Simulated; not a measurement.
In PBE (plane waves, PAW), PbSe in the orthorhombic phase (Cmcm; Pb on 4c, Se on 4c) relaxes to a = 4.337 Å, b = 12.425 Å, c = 4.483 Å. Pb has 5 nearest neighbours from 2.84 Å (square pyramidal); Se has 5 nearest neighbours from 2.84 Å (square pyramidal). Its formation energy from the elements is -0.51 eV/atom, with no fitted shifts.

The Kohn–Sham gap is 0.85 eV (indirect). Electrons at the band edge weigh 0.12, 0.13, 0.21 mₑ (principal values). The hole mass is 0.12, 0.13, 3.1 mₑ (principal values).

The first step of the workflow began from a Materials Project structure, measured or hypothetical; the Crystallography Open Database copy checked does not list it. It is not the phase usual at ambient conditions (space group No. 225). Symmetry was held in the PBE relaxation; its stability against distortions is not shown here. A crystal of weakly bound layers computed without a dispersion correction: the cell and the soft elastic constants depend strongly on that. The references are the lowest solids computed at this level, not always the standard phases. Scalar-relativistic: spin–orbit coupling is off unless named, which matters more the heavier the elements.

Potentials: the later of the program's two PAW sets.
